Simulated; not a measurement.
Relaxed candidate structures of Pt:

A. Pm-3n (No. 223), cP8; a = b = c = 5.024 Å, α = β = γ = 90.00°; Pt 6c (0.000, 0.500, 0.250); Pt 2a (0.000, 0.000, 0.000)

B. P6/mmm (No. 191), hP3; a = 5.2084 Å, b = 5.2084 Å, c = 2.5818 Å, α = 90.00°, β = 90.00°, γ = 120.00°; Pt 3g (0.500, 0.500, 0.500)

C. Fm-3m (No. 225), cF4, fcc (Cu type); a = 3.940 Å, b = 3.940 Å, c = 3.940 Å, α = 90.00°, β = 90.00°, γ = 90.00°; Pt 4a (0.000, 0.000, 0.000)

D. I4₁md (No. 109), tI8; a = 7.036 Å, b = 7.036 Å, c = 2.674 Å, α = 90.00°, β = 90.00°, γ = 90.00°; Pt 8b (0.193, 0.500, 0.084)

E. P6₃/mmc (No. 194), hP2, hcp (Mg type); a = 2.736 Å, b = 2.736 Å, c = 4.753 Å, α = 90.00°, β = 90.00°, γ = 120.00°; Pt 2c (0.333, 0.667, 0.250)

Rank these by energy per atom (lowest first), as r2SCAN (plane waves to 500 eV, PAW, scalar-relativistic) gives it.

C (reference), E (+0.06 eV/atom), D (+0.24 eV/atom), A (+0.28 eV/atom), B (+0.56 eV/atom)

Another calculated structure, I4/mmm, tI2, AFLOW prototype A_tI2_139_a (A_a), is not among these; it comes out within 0.01 eV/atom of C, too close for these runs to order the two. Real Pt is fcc. 1 run with a doubtful electronic state, a coarser numerical grid, an end not at rest or a source that can't be used is left out. Each run could gain symmetry but not lose that of its start, so entries can be saddle points. From databases, or of a type measured for this composition: Fm-3m, cF4, fcc (Cu type); the others are generated cells (placed on structure types, drawn at random, substituted or restacked) that were not matched to a known phase here. Static energies at zero pressure. No spin polarisation in the result.
